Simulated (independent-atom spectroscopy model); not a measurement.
X-ray reflectivity of Zr / Si

Simulated: specular X-ray reflectivity by Parratt recursion with Névot-Croce roughness and Henke factors; no beam divergence or background; θ is the grazing angle of incidence, not 2θ. Photon energy 6930.3 eV; layers from the top.

| layer | density (g/cm³) | thickness (nm) | roughness of its top (nm) |
| --- | --- | --- | --- |
| Zr | 5.55 | 15.7 | 0.6 |
| Si | 2.33 | substrate | 0.14 |

(θ (°), log₁₀ R): (0.100, -0.02), (0.150, -0.03), (0.200, -0.04), (0.250, -0.06), (0.300, -0.11), (0.350, -0.21), (0.400, -0.47), (0.450, -1.10), (0.500, -1.99), (0.550, -1.63), (0.600, -1.57), (0.650, -1.80), (0.700, -2.31), (0.750, -3.08), (0.800, -2.70), (0.850, -2.43), (0.900, -2.44), (0.950, -2.68), (1.000, -3.21), (1.050, -4.05), (1.100, -3.42), (1.150, -3.10), (1.200, -3.06), (1.250, -3.25), (1.300, -3.72), (1.350, -4.89), (1.400, -4.20), (1.450, -3.70), (1.500, -3.59), (1.550, -3.70), (1.600, -4.06), (1.650, -4.98), (1.700, -5.15), (1.750, -4.30), (1.800, -4.08), (1.850, -4.10), (1.900, -4.34), (1.950, -4.92), (2.000, -5.92), (2.050, -4.91)

The reflectivity stays below one half from 0.4° on. Away from its ends the grid shows 6 minima deeper than 0.02 in log₁₀ R, and log₁₀ R is -4.9 at 2.05°.
